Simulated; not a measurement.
In plane-wave PAW r²SCAN, S in the monoclinic phase (P2/c; Pearson symbol mP32) relaxes to a = 8.392 Å, b = 13.432 Å, c = 9.537 Å, β = 122.3°. S on 4g has 2 nearest neighbours from 2.06 Å (bent); S on 4g has 2 nearest neighbours from 2.05 Å (bent); S on 4g has 2 nearest neighbours from 2.05 Å (bent); S on 4g has 2 nearest neighbours from 2.05 Å (bent).

It is gapped at this level: 2.60 eV (smallest direct gap 2.62 eV).

The workflow started from a Materials Project entry (that database holds measured and hypothetical structures alike); the Crystallography Open Database files this formula in space group No. 13, but the cells were not matched. It is not the phase usual at ambient conditions (space group No. 70). Symmetry was held in the r²SCAN relaxation; whether a distortion lowers the energy is not shown. A crystal of weakly bound molecules computed without a dispersion correction: the cell and the soft elastic constants depend strongly on that.

Potentials: the earlier of the program's two PAW sets. The files were generated under PBE; for other functionals the program regenerates the frozen cores, and for LDA and PBEsol the local potential too.
